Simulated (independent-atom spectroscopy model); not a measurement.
Calculated for a thin film: kinematic factor at the mean atomic weight, Rutherford cross section in the laboratory frame with L'Ecuyer screening, area = atoms × cross section. Energy loss, isotope splitting and nuclear resonances are left out, resolution is ideal, and atoms about as light as the ion give no peak. Conditions: 2.3 MeV ⁴He ions, scattering angle 170°.

Task: Which composition gives this spectrum?

| energy (keV) | relative intensity |
| --- | --- |
| 1398 | 12.5 |
| 1530 | 8.9 |
| 1791 | 20.9 |
| 2148 | 100.0 |

In this model the signal per atom, relative to the largest, is 0.0311 for the peak at 1398, 0.0443 for the peak at 1530, 0.104 for the peak at 1791, 1.00 for the peak at 2148.

A. K₂ThCu₂S₄
B. KThCuS₃
C. K₂Th₂Cu₄S₅
D. K₃Th₂Cu₃S₇

Result: A. Assignments: 1398 S, 1530 K, 1791 Cu, 2148 Th. Intensity over signal per atom gives S 12.5/0.0311 ≈ 400, K 8.9/0.0443 ≈ 200, Cu 20.9/0.104 ≈ 200, Th 100.0/1.00 ≈ 100, in the ratio 4 : 2 : 2 : 1.
